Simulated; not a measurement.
# YCoC: which magnetic state is lowest?

All numbers below come from an electronic-structure code, DFT r2SCAN, scalar-relativistic, plane waves, PAW.

```
Y Co C
1.0
     3.56793    0.00000    0.00000
     0.00000    3.56793    0.00000
     0.00000    0.00000    3.61911
Y Co C
1 1 1
Direct
  0.00000 0.00000 0.00000
  0.50000 0.50000 0.50000
  0.50000 0.50000 0.00000
```

The plane-wave cutoff is 500 eV and the Γ-centred k-mesh is 12×12×12. The occupation rule is Gaussian smearing, 0.1 eV. 

All runs keep this geometry, which stands near equilibrium for the lowest state (largest force there 0.000 eV/Å, pressure -0.1 GPa) and needn't be a stable compound; relaxing each order can shift differences of a few meV. A propagation vector, in units of the reciprocal vectors, doubles the cell, which takes an equally dense mesh. r2SCAN tends to overstate moments in metals, so a weak moment here may be absent in the real material. Site moments are spin moments in atom-centred spheres that scale with the neighbour distance. The states are those that the runs reached from these starts; a lower one can exist.

Order the starts by the energy of the state that they reach, lowest first.
A. no spin
B. antiferromagnetic, doubled cell, propagation vector (0, 1/2, 1/2)
C. large parallel starting moments

B (0.00 meV/atom), C (16.4 meV/atom), A (51.3 meV/atom).

```tsv
start	ends	energy above lowest (meV/atom)	site moments (μB)	gap on mesh (eV)	P (GPa)
no spin	non-magnetic	51.3	none over 0.05	metal	-3.2
large parallel starting moments	ferromagnetic	16.4	Co +1.15	metal	-0.2
antiferromagnetic, doubled cell, propagation vector (0, 1/2, 1/2)	antiferromagnetic	0.00	Co +1.29, Co -1.29	metal	-0.1
```

Cost: 3 runs of about 7 core-minutes in all, on Arm Neoverse V1 (shared hosts).